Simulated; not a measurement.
Data:

Y2C:
```xyz
3
Lattice="1.8034 1.0412 6.1414 -1.8034 1.0412 6.1414 0.0000 -2.0824 6.1414" Properties=species:S:1:pos:R:3 pbc="T T T"
Y      0.0000     0.0000    13.6300
Y      0.0000     0.0000     4.7942
C      0.0000     0.0000     0.0000
```

This is the PBE-relaxed structure.

### Question
All from PBE in a plane-wave PAW code, unless another level is named. Give the electronic character.

### Answer
metallic (no gap).

### Question
And the formation energy from the elements (no fitted shifts)?

### Answer
-0.31 eV/atom.

### Question
And the density of states at the Fermi level?

### Answer
1.2 states/eV per atom (mean over ±0.08 eV).

Space group R-3m. The first step of the workflow began from a Materials Project structure, measured or hypothetical; the Crystallography Open Database files this formula in space group No. 166, but the cells were not matched. Whether it is the stable phase at ambient conditions was not checked. The cell was relaxed with PBE under the symmetry of its start; whether a distortion lowers the energy is not shown. The run is not spin-polarised. The references are the lowest solids computed at this level, not always the standard phases. Spin–orbit coupling is left out wherever it is not named.

Potentials: the later of the program's two PAW sets.
